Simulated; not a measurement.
HfS:
```
CELL_PARAMETERS angstrom
      3.39723     0.00000     0.00000
     -1.69861     2.94209     0.00000
      0.00000     0.00000     3.45335
ATOMIC_POSITIONS crystal
  Hf 0.00000 0.00000 0.00000
  S  0.66667 0.33333 0.50000
```

This is the PBE-relaxed structure.

Q: All from DFT-PBE with PAW potentials, unless another level is named. Estimate the electronic character.

A: metallic (no gap).

Q: Next, the formation energy from the elements (no fitted shifts)?

A: -1.49 eV/atom.

Q: What about the density of states at the Fermi level?

A: 0.04 states/eV per atom (mean over ±0.08 eV).

Space group P-6m2. The first step of the workflow began from a Materials Project structure, measured or hypothetical; the Crystallography Open Database copy checked does not list it. Its standing as an ambient phase is unchecked. Symmetry was held in the PBE relaxation; whether a distortion lowers the energy is not shown. The run is not spin-polarised. A small band overlap can be real or an error of a semilocal functional. The references are the lowest solids computed at this level, not always the standard phases. Spin–orbit coupling is left out wherever it is not named.

Potentials: the earlier of the program's two PAW sets.
